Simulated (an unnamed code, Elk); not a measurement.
ZrZn (Pm-3m): two all-electron programs compared

```xyz
2
Lattice="3.3360 0.0000 0.0000 0.0000 3.3360 0.0000 0.0000 0.0000 3.3360" Properties=species:S:1:pos:R:3 pbc="T T T"
Zr    1.6680    1.6680    1.6680
Zn    0.0000    0.0000    0.0000
```

Cell and positions are as listed in the database, not relaxed. Both programs use LDA, scalar-relativistic bands, a 8×8×8 mesh for the density and a 16×16×16 mesh for the levels. Elk 11.2.3 with local patches: APW+lo, RKmax 7.5, extra and conduction local orbitals on the fine mesh. The unnamed code: LAPW with a basis error target of 1 meV/atom.

Q: How do the interband spectra along x compare, as means of ε₂ over windows of 3 eV (independent particles; Gaussian lines of σ = 0.15 eV in the unnamed code, Lorentzian lines of half width 0.14 eV in Elk)?

A: 

```json
{"window (eV)": "3 to 6", "Elk": "8.21", "unnamed code": "8.02", "unnamed code/Elk": "0.98"}
{"window (eV)": "6 to 9", "Elk": "5.74", "unnamed code": "5.85", "unnamed code/Elk": "1.02"}
{"window (eV)": "9 to 12", "Elk": "1.48", "unnamed code": "1.43", "unnamed code/Elk": "0.96"}
{"window (eV)": "12 to 15", "Elk": "0.49", "unnamed code": "0.44", "unnamed code/Elk": "0.91"}
{"window (eV)": "15 to 18", "Elk": "0.44", "unnamed code": "0.42", "unnamed code/Elk": "0.96"}
{"window (eV)": "18 to 21", "Elk": "0.37", "unnamed code": "0.36", "unnamed code/Elk": "0.98"}
{"window (eV)": "21 to 24", "Elk": "0.27", "unnamed code": "0.26", "unnamed code/Elk": "0.95"}
```

Lorentzian tails move some weight between windows, most of all next to a gap or a strong peak.

Known limits: filled d bands lie too high at this level, so their transitions start too early; these sums move with the mesh, by several per cent and more for small sheets; Fermi surface not resolved by the mesh.

Wall times with 2 atoms in the input: LDA band structure in the unnamed code, 66 s, on one thread of Intel Xeon 6975P-C (Granite Rapids). The times give a sense of scale. The hosts were shared, and the unnamed code was a development build.
